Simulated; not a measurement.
Input file for the unnamed code:

Unnamed-code input:
```yaml
crystal:
  lattice:
    - [0.0, 2.9534210587, 2.9534210587]
    - [2.9534210587, 0.0, 2.9534210587]
    - [2.9534210587, 2.9534210587, 0.0]
  atoms:
    - { symbol: Nb, position: [0.5, 0.5, 0.5] }
    - { symbol: Nb, position: [0.75, 0.75, 0.75] }
kpoints:
  mp_grid: { grid: [12, 12, 12] }
basis: { xc_grid: 2 }
hamiltonian:
  xc: pbe
  pseudopotentials: { kind: paw }
scf:
  occupations: { method: gaussian, width: 0.1 }
relax:
  f_tol: 0.01
  max_steps: 60
  cell: { stress_tol: 0.008 }
output: { eigenvalues: true }
```

Output (shortened):

```
Relaxation: its limit of steps is 60 (relax.max_steps)
Pseudopotentials: kind: paw
Pseudopotential: Nb, paw, valence charge 13
Functional definition: PBE
Crystal: 2 atoms, lattice volume = 51.524 Å³
Basis set: ecut = 420 eV, 965 PW (Γ), exchange–correlation on 60×60×60 points (8 copies of the dense FFT grid, shifted against one another)
Bands: 17, of which v1, the nominal top of the filled ones, is band 13 counted from 1 (12 counted from 0)
Symmetry: 48 space group operations
Space group: Fd-3m (ITA 227), of the structure as read, at distance tolerance 3.7e-5 Å
k-points: 72 of 1728
Initial wavefunctions: pseudopotential atomic-orbital guess
Eigensolver: davidson
Functional: x = pbe(κ = 0.804, μ = 0.2195149727645171), c = pbe(β = 0.06672455060314922)
all-band conjugate gradients solve this SCF's bands
SCF 1 converged in 6 iterations: F = -9099.512745 eV  dr2 = 2.99e-9
relax step   1: F+E_penalty+E_count = -9099.51274542 eV  Δ(F+E_penalty+E_count) = +0.000e0 eV  max|allowed force component| = 4.626e-17 eV/Å  Δτ_max = 0.0000 Å  P = -0.104 GPa  Ω = 51.524 Å³  (6 SCF iters, dr2 threshold 1.00e-7 eV, accepted)
density extrapolation: transplant  |δρ|_rms = 3.260e-2 e/Å³  SAD shift = 1.474e-3 e/Å³
Crystal: 2 atoms, lattice volume = 51.426 Å³
Initial density: handed on by an earlier stage of this run
Initial wavefunctions: those handed on with the density
SCF 2 converged in 6 iterations: F = -9099.512783 eV  dr2 = 5.72e-13
relax step   2: F+E_penalty+E_count = -9099.51278288 eV  Δ(F+E_penalty+E_count) = -3.746e-5 eV  max|allowed force component| = 3.007e-16 eV/Å  Δτ_max = 0.0000 Å  P = +0.020 GPa  Ω = 51.426 Å³  energy of the carried Pulay correction = +1.195e-5 eV  (6 SCF …
density extrapolation: transplant  |δρ|_rms = 3.259e-2 e/Å³  SAD shift = 2.398e-4 e/Å³
Crystal: 2 atoms, lattice volume = 51.442 Å³
SCF 3 converged in 7 iterations: F = -9099.512782 eV  dr2 = 3.39e-16
relax step   3: F+E_penalty+E_count = -9099.51278193 eV  Δ(F+E_penalty+E_count) = +9.487e-7 eV  max|allowed force component| = 3.146e-16 eV/Å  Δτ_max = 0.0000 Å  P =  0.000 GPa  Ω = 51.442 Å³  energy of the carried Pulay correction = +1.001e-5 eV  (7 SCF …
Crystal: 2 atoms, lattice volume = 51.442 Å³
Initial wavefunctions: pseudopotential atomic-orbital guess (no wavefunctions were taken with the density)
SCF 4 converged in 8 iterations: F = -9099.512769 eV  dr2 = 1.12e-18
relax step   4: F+E_penalty+E_count = -9099.51276892 eV  Δ(F+E_penalty+E_count) = +1.301e-5 eV  max|allowed force component| = 3.146e-16 eV/Å  Δτ_max = 0.0000 Å  P = +0.000 GPa  Ω = 51.442 Å³  stress off target by 1.46e-5 GPa  SCF on the basis re-selected at …
SCF converged after 8 iterations
Stability not checked: this state was not tested for a lower state beside it, because too few of the mixer's solves of this state at the end of the SCF gave a …
Free energy (F): -9099.512769 eV
Harris-Foulkes:  -9099.512769 eV  (|F-HF|=1.82e-12)
Internal energy: -9099.497666 eV  (E = F + TS)
E sigma→0 (E₀):  -9099.505217 eV
Entropy (-TS):   -0.015103 eV (-7.552 meV/atom)
Fermi energy:    11.375040 eV
--- Per-component energies (eV) ---
  E_band       = -298.325849
  E_kinetic    = 791.069296
  E_local      = -2145.396333  (includes V_loc(G=0)·N_el)
  E_nonlocal   = 248.633937
  E_hartree    = 723.924163
  E_xc         = -347.904206
  E_vxc        = -421.733594  (∫ρ·V_xc dr)
  E_paw        = -6149.364146  (= ΣΔE_a)
  E_vpaw       = -218.747495  (= ΣTr[D̂ρ^β])
  E_aug_tail   = 0.000014  (compensation charges beyond the density's cutoff)
  E_ewald      = -2220.460391
  E_smearing   = -0.015103  (= −TS)
  E_closure    = 0.000000  (closes the sum)
  Σ components = -9099.512769   (vs F -9099.512769, Δ=0.00e0)
--- Forces (eV/Å), atoms counted from 1 ---
  atom   1  Nb     0.00000000     0.00000000     0.00000000
  atom   2  Nb     0.00000000     0.00000000     0.00000000
  max |Σ_I F_I| component: 5.55e-17 eV/Å
--- Stress (GPa, compression-positive) ---
        0.000015       0.000000       0.000000
        0.000000       0.000015       0.000000
        0.000000       0.000000       0.000015
  P = ⅓ Tr σ = 0.0000 GPa (0.000 kbar)
  The stress holds the Pulay correction. Without it, at fixed plane waves, as pw.x and ABINIT print it: P = -0.0197 GPa
  The stress includes an estimate of the error left by incomplete SCF convergence (largest component  0.0000 GPa; it does not cover the PAW one-centre terms).
--- Band table (eV; the first three rows and the last of 72) ---
  k-point 0: bands = ["-43.1084", "-42.4162", "-19.5196", "-19.5196", "-19.5196", "-18.3945", "-18.3945", "-18.3945", "6.9645", "9.9210", "9.9210", "10.8323", "10.8323", "10.8323", "13.2782", "13.2782", "13.2782"]
  k-point 1: bands = ["-43.0999", "-42.4253", "-19.5297", "-19.5297", "-19.5193", "-18.3948", "-18.3835", "-18.3835", "7.0828", "9.8563", "9.8563", "10.8221", "10.9516", "10.9516", "13.0892", "13.2534", "13.2534"]
  k-point 2: bands = ["-43.0754", "-42.4516", "-19.5562", "-19.5562", "-19.5190", "-18.3950", "-18.3543", "-18.3543", "7.4224", "9.7606", "9.7606", "10.8072", "11.1604", "11.1604", "12.6042", "13.2359", "13.2359"]
  k-point 71: bands = ["-42.7688", "-42.7688", "-19.7947", "-19.7947", "-18.9543", "-18.9543", "-18.1008", "-18.1008", "8.9233", "8.9233", "10.9815", "10.9815", "12.0603", "12.0603", "12.0708", "12.0708", "16.2396"]
  band table: 17 of 17 bands, residual norms ≤ 1.0e-3 eV
--- Relaxed structure (3 steps of the walk, 3 accepted, 1 SCFs on fresh bases) ---
  F+E_penalty+E_count = -9099.51276892 eV   max|allowed force component| = 3.146e-16 eV/Å   (the final SCF, on the basis selected at the relaxed cell)
to start a new deck from the relaxed geometry:
  cell:  # Å, volume = 51.4421 Å³
    - [0.0, 2.951862827604407, 2.951862827604407]
    - [2.951862827604407, 0.0, 2.951862827604407]
    - [2.951862827604407, 2.951862827604407, 0.0]
  atoms:
    - { symbol: Nb, position: [0.5, 0.5, 0.5] }
    - { symbol: Nb, position: [0.7500000000000001, 0.7500000000000001, 0.7500000000000001] }
```

Cost: around 13 core-seconds (rough) on shared cores.

The start of the workflow was typed in or built on a structure type; neither database checked (COD, Materials Project) lists it. It is not the phase usual at ambient conditions (space group No. 229). The PBE relaxation kept the symmetry of its start; its stability against distortions is not shown here. The run is not spin-polarised. Spin–orbit coupling is left out wherever it is not named.

Potentials: the later of the program's two PAW sets.

The unnamed code is a plane-wave DFT program.
